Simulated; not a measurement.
The relaxed structure here is a generated cell of AlFe: the first start was made by a random draw of sites in a space group, and the end was not matched to a known phase here, so it may be hypothetical. Known forms of AlFe include space group No. 221.

The end point of a relaxation of AlFe. Space group Pmmm (No. 47). These are PBE (plane waves to 420 eV, PAW, scalar-relativistic) values and carry that method's errors.

Space group Pmmm (No. 47); a = 4.1811 Å, b = 4.9571 Å, c = 4.9918 Å, α = β = γ = 90.00°

```json
[
 {"atom": "Al", "site": "2t", "symmetry": "mm2", "x": "0.5000", "y": "0.5000", "z": "0.2537"},
 {"atom": "Al", "site": "1d", "symmetry": "mmm", "x": "0.5000", "y": "0.0000", "z": "0.5000"},
 {"atom": "Fe", "site": "2n", "symmetry": "m2m", "x": "0.0000", "y": "0.2685", "z": "0.5000"},
 {"atom": "Fe", "site": "1e", "symmetry": "mmm", "x": "0.0000", "y": "0.5000", "z": "0.0000"}
]
```

Question: Predict the magnetic moment from PBE.

Answer: Net 1.06 μB/atom, ferromagnetic.

Spin state reached: ferromagnetic (net 1.06 μB/atom), from parallel starting moments; other spin orders were not run from this start.

The run could not lose the symmetry of its start, so the end can be a saddle point.
